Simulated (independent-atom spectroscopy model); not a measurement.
## In₂SiAg₂Se₆: electron backscattering and penetration

Material: In₂SiAg₂Se₆, density 5.288 g/cm³ (from a DFT-relaxed cell). Monte Carlo simulation with 6000 electron tracks, free-atom Dirac elastic cross sections and the Joy-Luo stopping power; no straggling, secondaries or channelling.

Beam tilt 70° from the normal.

```
beam (keV)  backscatter coefficient  mean exit energy / beam energy  depth holding 99 % of tracks (nm)  median deposition depth (nm)  radius holding 90 % of exits (nm)
         2                     0.58                            0.76                                 46                           9.0                                 29
         3                     0.59                            0.78                                 80                            17                                 50
        15                     0.63                            0.83                                990                           250                                560
```

Run: 0.48 s of CPU time on 1 thread of Intel(R) Xeon(R) Processor @ 2.60GHz (shared host), peak memory 0.87 GiB.
